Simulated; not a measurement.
The cell whose phonons are given is a generated cell of WC: the first start was made by placing the elements on the sites of a structure type, and the end was not matched to a known phase here, so it may be hypothetical. Known forms of WC include space group No. 187.

Phonons of a relaxed structure of WC by density-functional perturbation theory (low response-accuracy setting, no LO–TO term) at Γ and zone-boundary points with q components 0 or ½ of the primitive reciprocal vectors. Level of theory: r2SCAN (plane waves to 500 eV, PAW, scalar-relativistic). Γ-centred k-mesh 14×14×8, Fermi–Dirac smearing 0.05 eV. The values are rounded to 5 cm⁻¹; in metals and narrow-gap cells they move by 10 % and more with mesh and smearing.

```yaml
crystal:
  lattice:
    - [2.90916, 0.00000, 0.00000]
    - [-1.45458, 2.51941, 0.00000]
    - [0.00000, 0.00000, 5.72839]
  atoms:
    - { symbol: W, position: [0.00000, 0.00000, 0.00000] }
    - { symbol: W, position: [0.00000, 0.00000, 0.50000] }
    - { symbol: C, position: [0.33333, 0.66667, 0.25000] }
    - { symbol: C, position: [0.66667, 0.33333, 0.75000] }
```

Space group P6₃/mmc (No. 194), NiAs type.

### Question
Is this structure dynamically stable at those wavevectors?

### Answer
No instability shows at these points (nothing beyond 15i cm⁻¹, the threshold used here). Other wavevectors were not sampled, so this does not prove stability.

### Question
Give the phonon wavenumbers.

### Answer
| q | wavenumbers (cm⁻¹; i marks imaginary) |
|---|---|
| Γ | 0 (×3), 165 (×2), 265, 415 (×2), 505, 555 (×2), 695 |
| M (½, 0, 0) | 140 (×2), 160, 170, 205, 235, 520, 540, 605, 620, 675, 710 |
| A (0, 0, ½) | 120 (×4), 190 (×2), 500 (×4), 615 (×2) |
| L (½, 0, ½) | 155 (×2), 175 (×2), 200 (×2), 550 (×2), 615 (×2), 660 (×2) |

No spin polarisation in the result.
